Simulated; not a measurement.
# BaPtSb-type ThMnGe

Computed with an electronic-structure code (plane waves, PAW, 420 eV cutoff): PBEsol, scalar-relativistic, collinear spin, 8×8×8 k-mesh, Gaussian smearing of 0.05 eV. The datasets are the program's generated set soft_2.

```
Th Mn Ge
1.0
     4.30710    0.00000    0.00000
    -2.15355    3.73006    0.00000
     0.00000    0.00000    3.80434
Th Mn Ge
1 1 1
Cartesian
  0.0000 0.0000 0.0000
  2.1535 1.2434 1.9022
  0.0000 2.4867 1.9022
```

This is a trial structure made by placing the elements on a prototype's sites, so it needn't be the stable form.

Magnetic state: ferromagnetic, site spin moments Mn 2.64 μB.

Which orbitals carry the states at the Fermi level, and how many states are there?

Within 0.1 eV of it: Mn 3d 55 %, Th 6d 21 %, Th 5f 12 % (shares among the projected shells). The density of states at the Fermi level is about 5.3 states/eV per cell, averaged over 0.3 eV.

Density of states (tetrahedra, averaged over 0.4 eV; states/eV per cell of 3 atoms; energy in eV from the Fermi level; projections on Löwdin-orthogonalised atomic orbitals, summed over sites):

```
    E  total  Th 5f down  Th 5f up  Mn 3d up  Mn 3d down  Ge 4p  Th 6d up  Th 6d down
-4.85    0.2         0.0       0.0       0.0         0.0    0.1       0.0         0.0
-4.45    1.2         0.0       0.0       0.1         0.0    0.4       0.2         0.1
-4.05    2.0         0.0       0.0       0.2         0.0    0.8       0.2         0.2
-3.65    1.7         0.0       0.0       0.3         0.1    0.6       0.1         0.3
-3.25    1.6         0.0       0.0       0.6         0.0    0.5       0.2         0.1
-2.85    3.1         0.0       0.0       1.1         0.1    0.9       0.4         0.3
-2.45    3.2         0.1       0.0       1.2         0.2    0.9       0.3         0.4
-2.05    5.3         0.1       0.1       3.3         0.3    0.6       0.3         0.4
-1.65    3.3         0.0       0.1       1.6         0.3    0.5       0.2         0.3
-1.25    3.0         0.1       0.1       1.2         0.3    0.5       0.3         0.3
-0.85    2.5         0.1       0.1       0.7         0.3    0.4       0.3         0.4
-0.45    2.2         0.1       0.1       0.4         0.4    0.4       0.3         0.3
-0.05    5.0         0.5       0.1       0.2         2.4    0.4       0.4         0.6
 0.35    3.2         0.3       0.1       0.2         1.3    0.3       0.4         0.4
 0.75    3.3         0.4       0.2       0.2         1.1    0.3       0.6         0.3
 1.15    2.6         0.5       0.1       0.0         1.3    0.2       0.1         0.3
 1.55    2.4         0.4       0.5       0.1         0.5    0.1       0.3         0.4
 1.95    3.1         0.2       1.7       0.2         0.1    0.1       0.5         0.1
 2.35    8.5         3.1       3.4       0.2         0.7    0.1       0.3         0.3
 2.75   12.5         5.8       4.7       0.1         0.9    0.1       0.3         0.5
 3.15    8.5         3.5       3.6       0.1         0.4    0.1       0.4         0.3
 3.55    2.6         0.7       0.6       0.1         0.2    0.1       0.5         0.3
 3.95    2.8         0.4       0.3       0.0         0.3    0.2       0.7         0.7
```

For elements this heavy, spin–orbit coupling would shift levels and gaps; it isn't included here. The run wasn't fully tested for a lower electronic state. Site moments are of spin, integrated over atomic spheres. No antiparallel order was tried.

Timing: a run of the calculation behind this (3 atoms in its input, 2 SCF iterations) took 32 s on 4 threads of Arm Neoverse V1. Command: `dft run input.yaml --threads 4 --pin off --max-ram 4096MiB --backend cpu --events-out ev --progress --plain --runs-dir out`. The host was shared, and the program was a development build.
